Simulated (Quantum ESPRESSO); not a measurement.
# Kohn-Sham bands of Al2O3 (C2/m)

```xyz
10
Lattice="0.0000 2.9075 0.0000 -1.3644 0.0000 5.4469 5.8964 -1.4537 0.0000" Properties=species:S:1:pos:R:3 pbc="T T T"
Al    -1.3457     0.0000     1.1131
Al     1.3457     0.0000    -1.1131
Al     1.4305    -1.4537     1.7292
Al    -1.4305     1.4537    -1.7292
O     -1.7461     0.0000    -0.5938
O      1.7461     0.0000     0.5938
O      0.4078    -1.4537    -1.4028
O     -0.4078     1.4537     1.4028
O      2.6369     0.0000    -2.3590
O     -2.6369     0.0000     2.3590
```

Structure: Materials Project mp-7048, symmetrised, not relaxed again. COD (Crystallography Open Database) has the formula in 3 space groups, this one among them (matched by group alone). Method: PBEsol plane waves in Quantum ESPRESSO 7.5 (PseudoDojo norm-conserving files, 68 Ry, no spin polarisation, no spin-orbit coupling), Bloch states on a 6×4×6 mesh through Γ, Wannier90 4.0.1. Density: 12×6×12 mesh, cold smearing 0.01 Ry.

**Question.** List the Kohn-Sham levels between −8 and 7.7 eV relative to the valence-band maximum at the high-symmetry points, as a band run of pw.x on that density gives them (levels within 2 meV counted together).

**Answer.** 
```json
[
 {"point": "Γ", "k (reciprocal lattice)": "0.000 0.000 0.000", "levels (eV)": "-6.86, -6.02, -5.17, -5.03, -4.16, -3.04, -2.82, -2.63, -2.45, -2.38, -2.36, -1.88, -1.57, -1.50, -1.03, -0.64, -0.53, -0.29, 4.66, 7.34, 7.58"},
 {"point": "C", "k (reciprocal lattice)": "0.532 0.000 -0.266", "levels (eV)": "-6.49, -6.43, -6.14, -5.53, -5.20, -4.51, -4.32, -3.74, -3.70, -3.13, -2.69, -2.31, -1.90, -1.67, -1.64, -1.08, -0.91, -0.36, 6.99, 7.43"},
 {"point": "C_2", "k (reciprocal lattice)": "0.468 0.000 -0.734", "levels (eV)": "-6.49, -6.43, -6.14, -5.53, -5.20, -4.51, -4.32, -3.74, -3.70, -3.13, -2.69, -2.31, -1.90, -1.67, -1.64, -1.08, -0.91, -0.36, 6.99, 7.43"},
 {"point": "Y_2", "k (reciprocal lattice)": "0.000 0.000 -0.500", "levels (eV)": "-6.85, -6.39, -5.22, -4.60, -3.29, -3.26, -3.08, -2.83, -2.46, -2.23, -2.10, -1.69, -1.62, -1.46, -1.40, -1.31, -0.62, -0.43, 6.26, 6.52, 6.98"},
 {"point": "M_2", "k (reciprocal lattice)": "0.000 0.500 -0.500", "levels (eV)": "-5.91, -5.60, -5.29, -4.58, -3.97, -3.79, -3.26, -3.01, -2.83, -2.77, -2.16, -1.92, -1.60, -1.42, -1.35, -1.23, -0.77, 0.00, 6.88, 7.36"},
 {"point": "D", "k (reciprocal lattice)": "0.484 0.500 -0.742", "levels (eV)": "-6.22, -6.10, -5.64, -5.59, -5.39, -4.94, -4.15, -3.68, -3.60, -3.07, -2.63, -2.55, -2.12, -2.11, -1.61, -1.15, -1.06, -0.93"},
 {"point": "D_2", "k (reciprocal lattice)": "0.516 0.500 -0.258", "levels (eV)": "-6.22, -6.10, -5.64, -5.59, -5.39, -4.94, -4.15, -3.68, -3.60, -3.07, -2.63, -2.55, -2.12, -2.11, -1.61, -1.15, -1.06, -0.93"},
 {"point": "A", "k (reciprocal lattice)": "0.000 0.500 0.000", "levels (eV)": "-6.17, -6.02, -5.27, -4.72, -3.62, -3.03, -2.85, -2.83, -2.80, -2.68, -2.42, -1.92, -1.91, -1.84, -1.24, -1.10, -0.65, -0.47, 6.57, 6.77"},
 {"point": "L_2", "k (reciprocal lattice)": "0.500 0.500 -0.500", "levels (eV)": "-6.33, -5.91, -5.75, -5.59, -5.39, -4.92, -4.21, -3.89, -3.08, -3.02, -2.91, -2.73, -2.10, -2.02, -1.50, -1.28, -1.01, -0.91"},
 {"point": "V_2", "k (reciprocal lattice)": "0.500 0.000 -0.500", "levels (eV)": "-6.80, -6.28, -5.86, -5.59, -5.43, -4.81, -3.79, -3.61, -3.57, -3.30, -2.73, -2.38, -1.99, -1.72, -1.62, -1.06, -0.95, -0.37, 6.72"}
]
```
